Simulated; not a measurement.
**Ac3Au in the antiAuCu3 structure**

The computed numbers are results of PBEsol, scalar-relativistic (no spin polarisation) in a plane-wave PAW code at 600 eV, 6×6×6 k-mesh, Gaussian smearing of 0.05 eV. The datasets are the program's generated set soft_2.

```
Ac Au
1.0
     5.12960    0.00000    0.00000
     0.00000    5.12960    0.00000
     0.00000    0.00000    5.12960
Ac Au
3 1
Direct
  0.00000 0.50000 0.50000
  0.50000 0.50000 0.00000
  0.50000 0.00000 0.50000
  0.00000 0.00000 0.00000
```

The start was a prototype's sites filled with these elements, not a measured cell.

Question: Which orbitals carry the states at the Fermi level, and how many states are there?

Answer: Within 0.1 eV of it: Ac 6d 79 %, Ac 5f 9 % (shares among the projected shells; no valence p shell of Ac is among them). The density of states at the Fermi level is about 5.7 states/eV per cell, averaged over 0.3 eV.

Density of states (tetrahedra, averaged over 0.4 eV; states/eV per cell of 4 atoms; energy in eV from the Fermi level; projections on Löwdin-orthogonalised atomic orbitals, summed over sites):

```csv
E,total,Ac 6d,Au 5d,Ac 5f,Ac 7s,Au 6s
-5.25,0.1,0.0,0.0,0.0,0.0,0.0
-4.85,0.3,0.0,0.0,0.0,0.1,0.1
-4.45,0.9,0.2,0.1,0.0,0.2,0.3
-4.05,16.0,1.6,13.0,0.2,0.5,0.6
-3.65,12.5,0.8,10.0,0.3,0.2,1.0
-3.25,0.2,0.0,0.0,0.0,0.0,0.1
-2.85,0.2,0.2,0.0,0.0,0.0,0.0
-2.45,0.6,0.4,0.0,0.0,0.1,0.0
-2.05,2.0,1.0,0.0,0.1,0.6,0.0
-1.65,1.4,0.7,0.1,0.1,0.5,0.0
-1.25,2.1,1.4,0.1,0.1,0.3,0.0
-0.85,4.3,3.0,0.2,0.3,0.6,0.1
-0.45,5.7,4.4,0.2,0.4,0.4,0.0
-0.05,5.5,4.4,0.2,0.5,0.2,0.0
0.35,5.2,3.9,0.1,0.6,0.2,0.0
0.75,4.4,3.1,0.1,0.7,0.2,0.0
1.15,4.4,3.0,0.1,0.9,0.2,0.0
1.55,5.6,3.6,0.1,1.2,0.3,0.0
1.95,3.6,2.0,0.1,1.0,0.2,0.0
2.35,3.8,2.0,0.1,1.3,0.2,0.0
2.75,4.9,2.0,0.1,2.3,0.3,0.0
```

For elements this heavy, spin–orbit coupling would shift levels and gaps; it isn't included here.

Timing: the PBEsol single point behind this (4 atoms in its input) took 24 s of wall time on 4 threads (processor not recorded). The program was a development build.
